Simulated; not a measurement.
Si: computed property card

Si:
```yaml
crystal:
  lattice:
    - [4.68254, 2.70347, 1.86802]
    - [-4.68254, 2.70347, 1.86802]
    - [0.00000, -5.40693, 1.86802]
  atoms:
    - { symbol: Si, position: [0.02384, 0.72207, 0.52628] }
    - { symbol: Si, position: [0.97616, 0.27793, 0.47372] }
    - { symbol: Si, position: [0.52628, 0.02384, 0.72207] }
    - { symbol: Si, position: [0.47372, 0.97616, 0.27793] }
    - { symbol: Si, position: [0.72207, 0.52628, 0.02384] }
    - { symbol: Si, position: [0.27793, 0.47372, 0.97616] }
    - { symbol: Si, position: [0.71575, 0.71575, 0.71575] }
    - { symbol: Si, position: [0.28425, 0.28425, 0.28425] }
```

Space group R-3 (No. 148); conventional cell a = b = 9.365 Å, c = 5.604 Å, α = β = 90.00°, γ = 120.00°.

Method: plane-wave PAW PBEsol. Structure relaxed to zero pressure with the same functional. Other levels are named where they apply.

**Cell and energy**

Volume per atom: 17.74 Å³
Density: 2.63 g/cm³

**Electronic structure**

* **Electronic character**: metallic (no gap)
* **Density of states at the Fermi level**: 0.05 states/eV per atom (mean over ±0.08 eV)

**Mechanics**

- Bulk modulus (Birch–Murnaghan fit): 84.4 GPa
- Pressure derivative B′: 3.9
- Elastic constants (relaxed ions, GPa): C11 = 177, C12 = 48.7, C13 = 44.6, C14 = 8.7, C33 = 144, C44 = 61.5, C15 = -10.1
- Mechanical stability: stable (all eigenvalues of C positive)
- Hill bulk and shear moduli: 85.6 and 60.3 GPa
- Young's modulus: 146 GPa
- Poisson's ratio: 0.21
- Debye temperature from the elastic constants: 604 K

The workflow started from a Materials Project entry (that database holds measured and hypothetical structures alike); the Crystallography Open Database copy checked does not list it. It is not the phase usual at ambient conditions (space group No. 227). The PBEsol relaxation kept the symmetry of its start; whether a distortion lowers the energy is not shown. As this level gives no gap, shear constants depend on the k-mesh and smearing (Fermi–Dirac, 0.1 eV here).

Potentials: the later of the program's two PAW sets.
